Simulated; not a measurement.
Here is the system:

HfO2:
```cif
data_Hf4O8
_chemical_formula_sum 'Hf4 O8'
_space_group_name_H-M_alt 'P21/c'
_space_group_IT_number 14
_space_group_name_Hall '-P 2ybc'
_cell_length_a 5.16132
_cell_length_b 5.21155
_cell_length_c 5.35265
_cell_angle_alpha 90.000
_cell_angle_beta 99.660
_cell_angle_gamma 90.000
loop_
_atom_site_label
_atom_site_type_symbol
_atom_site_symmetry_multiplicity
_atom_site_Wyckoff_symbol
_atom_site_fract_x
_atom_site_fract_y
_atom_site_fract_z
_atom_site_occupancy
Hf1 Hf 4 e 0.27573 0.04288 0.20836 1
O1 O 4 e 0.55083 0.25722 0.02335 1
O2 O 4 e 0.06711 0.32859 0.34849 1
```

This is the PBE-relaxed structure.

Problem. All from plane-wave PAW PBE, unless another level is named. Give the formation energy from the elements (no fitted shifts).

Solution. -3.44 eV/atom.

Problem. Predict the band gap.

Solution. 4.04 eV (indirect).

Problem. And the smallest direct gap on the standard path?

Solution. 4.12 eV.

Problem. And the valence-band maximum?

Solution. at Γ.

Space group P2_1/c. The cell was relaxed with PBE under the symmetry of its start. The run is not spin-polarised. The references are the lowest solids computed at this level, not always the standard phases (solids in place of the gases). Scalar-relativistic: spin–orbit coupling is off unless named, which matters more the heavier the elements.

Potentials: the later of the program's two PAW sets.
